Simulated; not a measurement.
## ⁹¹Zr NMR of the central transition in Sr7ZrSi6O21

Cell: a Materials Project structure (computed, not necessarily an observed phase), atoms as given.

```cif
data_Sr7ZrSi6O21
_symmetry_space_group_name_H-M 'R-3:H'
_symmetry_Int_Tables_number 148
_cell_length_a 13.6114
_cell_length_b 13.6114
_cell_length_c 9.8581
_cell_angle_alpha 90.000
_cell_angle_beta 90.000
_cell_angle_gamma 120.000
loop_
_atom_site_label
_atom_site_type_symbol
_atom_site_symmetry_multiplicity
_atom_site_Wyckoff_symbol
_atom_site_fract_x
_atom_site_fract_y
_atom_site_fract_z
Sr1 Sr 18 f 0.1182 0.3585 0.5102
Sr3 Sr 3 b 0.0000 0.0000 0.5000
Zr Zr 3 a 0.0000 0.0000 0.0000
Si Si 18 f 0.1649 0.2200 0.7620
O15 O 18 f 0.1067 0.9236 0.6384
O16 O 18 f 0.6283 0.9258 0.3839
O17 O 18 f 0.5332 0.2079 0.4501
O29 O 9 d 0.8333 0.6667 0.1667
```

One atom of each set is listed; the run and its k-mesh use a cell of 35 atoms with edges of 8.52, 8.52, 8.52 Å.

Level of theory: DFT, PBE, plane waves and PAW, scalar-relativistic, 420 eV cutoff, Γ-centred 3×3×3 k-points, Fermi–Dirac smearing 0.02 eV.

⁹¹Zr has I = 5/2 and Q = -176.0 mb (Pyykkö 2018); at 18.8 T its Larmor frequency is ν₀ = 74.7 MHz. Only the quadrupole interaction is simulated: positions count from each site's isotropic chemical shift, and shift anisotropy, dipolar and J coupling are left out.

Q: What does the ⁹¹Zr spectrum (static powder) show for each site?

A: 

| site | first shell | C_Q (MHz) | η | P_Q (MHz) | δ_QIS (ppm) | breadth (kHz) |
| --- | --- | --- | --- | --- | --- | --- |
| Zr | 6 O at 2.11 Å | -9.85 | 0.00 | 9.85 | -104 | 40.6 |

δ_QIS = −(ν_Q²/30ν₀²)[I(I+1) − 3/4](1 + η²/3) × 10⁶ ppm with ν_Q = 3|C_Q|/[2I(2I−1)]; it falls as 1/B₀² in ppm, and the breadth as 1/B₀ in kHz.

An axis of threefold or higher order runs through Zr, so V_zz lies along it and η is zero.

Without spin–orbit coupling (the program notes it for Zr) the gradients can shift by some per cent, and by up to a factor of two, as the program warns.

Timing: the run behind this (35 atoms in its input) needed 25 s (wall time) on one thread of AMD EPYC 9R45 (Zen 5). The command was `dft run input.yaml --threads 1 --pin off --max-ram 2560MiB --backend cpu --events-out ev --progress --plain --runs-dir out`. The host was shared with other jobs. The program was a development build.
